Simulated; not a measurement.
FeTe$_{2}$:
```yaml
crystal:
  lattice:
    - [5.25723, 0.00000, 0.00000]
    - [0.00000, 6.25708, 0.00000]
    - [0.00000, 0.00000, 3.89566]
  atoms:
    - { symbol: Fe, position: [0.00000, 0.00000, 0.00000] }
    - { symbol: Fe, position: [0.50000, 0.50000, 0.50000] }
    - { symbol: Te, position: [0.22756, 0.36142, 0.00000] }
    - { symbol: Te, position: [0.77244, 0.63858, 0.00000] }
    - { symbol: Te, position: [0.72756, 0.13858, 0.50000] }
    - { symbol: Te, position: [0.27244, 0.86142, 0.50000] }
```

Relaxed with PBE.

### Question
Which orbitals make up the states near the band edges in PBE (plane waves, PAW)?

### Answer
Top 1 eV of the valence band: Fe 3d 83 %, Te 5p 13 %. Bottom 1 eV of the conduction band: Fe 3d 56 %, Te 5p 35 %, Te 5s 6 %. Projections are on Löwdin-orthogonalised atomic valence shells; empty p or d shells of many metals are not among them.

### Question
Tabulate the density of states.

### Answer
States/eV per cell of 6 atoms, in 0.25 eV bins, energy from the valence-band maximum.

```csv
E (eV),total,Te 5p,Fe 3d,Fe 4s
-7.86,0.00,0.00,0.00,0.00
-7.61,0.00,0.00,0.00,0.00
-7.36,0.00,0.00,0.00,0.00
-7.11,0.00,0.00,0.00,0.00
-6.86,0.00,0.00,0.00,0.00
-6.61,0.22,0.18,0.01,0.02
-6.36,1.75,1.46,0.08,0.16
-6.11,3.83,3.15,0.21,0.31
-5.86,4.80,3.91,0.29,0.37
-5.61,4.51,3.63,0.39,0.23
-5.36,2.30,1.77,0.26,0.11
-5.11,2.40,1.89,0.26,0.09
-4.86,2.88,2.25,0.33,0.12
-4.61,2.98,2.29,0.39,0.11
-4.36,3.15,2.40,0.46,0.10
-4.11,3.17,2.38,0.53,0.09
-3.86,3.64,2.72,0.65,0.09
-3.61,4.74,3.40,1.04,0.10
-3.36,5.71,3.81,1.61,0.10
-3.11,7.43,4.35,2.75,0.12
-2.86,5.60,3.26,2.08,0.07
-2.61,6.69,3.99,2.39,0.07
-2.36,5.51,3.55,1.70,0.05
-2.11,4.41,2.86,1.33,0.03
-1.86,3.15,1.58,1.41,0.03
-1.61,5.37,1.66,3.44,0.05
-1.36,8.15,1.63,6.11,0.07
-1.11,8.69,0.83,7.46,0.06
-0.86,15.60,1.45,13.47,0.11
-0.61,8.20,1.03,6.81,0.06
-0.36,2.70,0.76,1.79,0.01
-0.11,0.40,0.23,0.15,0.00
0.14,0.70,0.08,0.54,0.01
0.39,3.91,0.84,2.64,0.03
0.64,6.96,2.33,3.94,0.05
0.89,4.91,2.35,2.15,0.03
1.14,5.09,2.71,1.97,0.04
1.39,5.23,2.84,1.97,0.05
1.64,4.19,2.42,1.46,0.04
1.89,3.50,2.05,1.17,0.04
2.14,5.00,3.11,1.53,0.04
2.39,4.81,3.13,1.37,0.03
2.64,3.22,2.19,0.87,0.01
2.89,0.49,0.32,0.15,0.00
3.14,0.00,0.00,0.00,0.00
3.39,0.01,0.00,0.00,0.00
3.64,0.20,0.03,0.01,0.06
3.89,0.69,0.09,0.04,0.18
4.14,1.25,0.17,0.05,0.29
4.39,2.33,0.35,0.09,0.62
4.64,2.56,0.34,0.08,0.62
4.89,3.07,0.35,0.09,0.64
```

Space group Pnnm. The first step of the workflow began from a Materials Project structure, measured or hypothetical; the Crystallography Open Database files this formula in space group No. 58, but the cells were not matched. Whether it is the stable phase at ambient conditions was not checked. The PBE relaxation kept the symmetry of its start; whether a distortion lowers the energy is not shown. The run is not spin-polarised. Scalar-relativistic: spin–orbit coupling is off unless named, which matters more the heavier the elements.

Potentials: the later of the program's two PAW sets.
